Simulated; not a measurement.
GeSe: from a starting cell to a relaxed one

The start is a generated trial cell of GeSe in the GeS structure type. Cell shape, volume and atoms are optimised at zero target pressure with PBEsol (plane waves to 420 eV, PAW, scalar-relativistic). The first steps use a coarse 2×6×5 k-mesh.

Input geometry:
```
CELL_PARAMETERS angstrom
     11.05440     0.00000     0.00000
      0.00000     3.84317     0.00000
      0.00000     0.00000     4.54001
ATOMIC_POSITIONS crystal
  Ge 0.12210 0.25000 0.12770
  Ge 0.37790 0.75000 0.62770
  Ge 0.87790 0.75000 0.87230
  Ge 0.62210 0.25000 0.37230
  Se 0.84950 0.25000 0.50230
  Se 0.65050 0.75000 0.00230
  Se 0.15050 0.75000 0.49770
  Se 0.34950 0.25000 0.99770
```

How much energy is released per atom?

0.02 eV/atom.

How does the volume per atom move from start to end?

-8.6 %, from 24.11 to 22.03 Å³/atom.

How do the shortest distances between atoms change?

The closest pairs of elements (up to four, under 3.6 Å), start → end: Ge–Se 2.57 → 2.57 Å; Ge–Ge 3.51 → 3.33 Å.

What band gap does the relaxed structure have at this level?

0.38 eV, indirect (valence top at 67 % of the way from Γ to Z, conduction bottom at 17 % of the way from Γ to Z) (no spin-orbit coupling).

Write out the relaxed structure.


```cif
data_Ge4Se4
_chemical_formula_sum 'Ge4 Se4'
_space_group_name_H-M_alt 'Pnma'
_space_group_IT_number 62
_space_group_name_Hall '-P 2ac 2n'
_cell_length_a 10.72111
_cell_length_b 3.85300
_cell_length_c 4.26731
_cell_angle_alpha 90.000
_cell_angle_beta 90.000
_cell_angle_gamma 90.000
loop_
_atom_site_label
_atom_site_type_symbol
_atom_site_symmetry_multiplicity
_atom_site_Wyckoff_symbol
_atom_site_fract_x
_atom_site_fract_y
_atom_site_fract_z
_atom_site_occupancy
Ge1 Ge 4 c 0.38045 0.25000 0.39331 1
Se1 Se 4 c 0.14423 0.25000 0.49376 1
```

The space group stays Pnma (No. 62) (the run could not lower it); the end is AFLOW prototype AB_oP8_62_c_c (B29, as in SnS), with 8 atoms in the primitive cell. Final values are on a 3×9×8 k-mesh of the relaxed cell. No spin polarisation in the result.

The run could not lose the symmetry of its start.
